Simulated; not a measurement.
Suppose NbZn2B4Pb takes space group P-6m2 (No. 187), with Nb on 1b; Zn on 2i; B on 2i and 2h; Pb on 1c. The cell of NbZn2B4Pb is invented: two kinds of sheet stacked in turn (elements of the layers in order: Zn2Pb (Te2Mo type), NbB4 (MB2-sandwich type)).

The calculation used an electronic-structure code, DFT PBE+D3(BJ), scalar-relativistic, plane waves, PAW. Cutoff 420 eV, Γ-centred mesh, Gaussian smearing, no spin polarisation.

Formation energies are uncorrected and refer to the elements' standard structures at the same level.

Question: Give the relaxed lattice parameters and positions.

Answer:

Space group P-6m2 (No. 187). a = 3.051 Å, b = 3.051 Å, c = 12.951 Å, α = 90.00°, β = 90.00°, γ = 120.00°
| atom | site | symmetry | x | y | z |
| --- | --- | --- | --- | --- | --- |
| Nb | 1b | -6m2 | 0.0000 | 0.0000 | 0.5000 |
| Zn | 2i | 3m. | 0.6667 | 0.3333 | 0.2092 |
| B | 2i | 3m. | 0.6667 | 0.3333 | 0.3743 |
| B | 2h | 3m. | 0.3333 | 0.6667 | 0.3707 |
| Pb | 1c | -6m2 | 0.3333 | 0.6667 | 0.0000 |

Around Nb lie 12 B at 2.40–2.43 Å; around Zn lie 1 B at 2.14 Å, 3 B at 2.73 Å, 6 Zn at 3.05 Å and 3 Pb at 3.23 Å; around B on its first site lie 3 B at 1.76 Å, 1 Zn at 2.14 Å and 3 Nb at 2.40 Å; Pb is surrounded by 6 Pb at 3.05 Å and 6 Zn at 3.23 Å; 1 more site not described. Another local minimum with the same sites may exist.

Question: Where does its energy lie, and is it a metal?

Answer: The formation energy is −0.06 eV/atom. The gap on the 12×12×4 mesh of the 8-atom cell is 0 eV (a metal). A negative formation energy is needed for stability but isn't enough: competing phases decide.

The last run used Gaussian smearing of 0.10 eV. Spin–orbit coupling, which can matter for Pb, is left out. A structure relaxed within its symmetry needn't be a true minimum.

Wall time of the runs with 8 atoms in the input, where recorded: PBE+D3(BJ) single point (2 runs), 9.7 to 23 s each; PBE+D3(BJ) cell relaxation (2 runs), 74 s to 2.1 min each. They ran on one thread of Intel Xeon at 2.7 GHz. Launch command: `dft run input.yaml --threads 1 --pin off --max-ram 2560MiB --backend cpu --events-out ev --progress --plain --runs-dir out`. This isn't a like-for-like benchmark. The hosts were shared with other jobs. The program was a development build.
